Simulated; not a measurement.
CuCl (zinc blende, space group No. 216) at seven volumes, LDA (plane waves, PAW), scaled uniformly. One row is withheld.

```tsv
V (Å³/atom)	P (GPa)	gap on the k-mesh (eV)
16.063	8.88	0.88
16.593	?	?
17.122	2.43	0.71
17.652	-0.01	0.64
18.181	-2.05	0.57
18.711	-3.75	0.51
19.241	-5.16	0.45
```

Q: Fit the shown pressures and predict the withheld one.

A: Third-order Birch–Murnaghan: P = (3/2)B₀(x^(7/2) − x^(5/2))[1 + (3/4)(B′ − 4)(x − 1)] with x = (V₀/V)^(2/3). Least squares on the six rows gives V₀ = 17.649 Å³/atom, B₀ = 74.31 GPa, B′ = 5.06. At V = 16.593, x = 1.0420 and P = 5.36 GPa. The run itself gave 5.36 GPa.

Q: Do the same for the gap.

A: A parabola in y = ln(V/V₀) gives E_g = 0.64 + (-2.4)y + (2)y² eV; at y = -0.0617 that is about 0.8 eV. The run gave 0.79 eV.

Space group F-43m (zinc blende). Symmetry was held in the LDA relaxation. No spin polarisation was allowed.

Potentials: the earlier of the program's two PAW sets. The files were generated under PBE; for other functionals the program regenerates the frozen cores, and for LDA and PBEsol the local potential too.
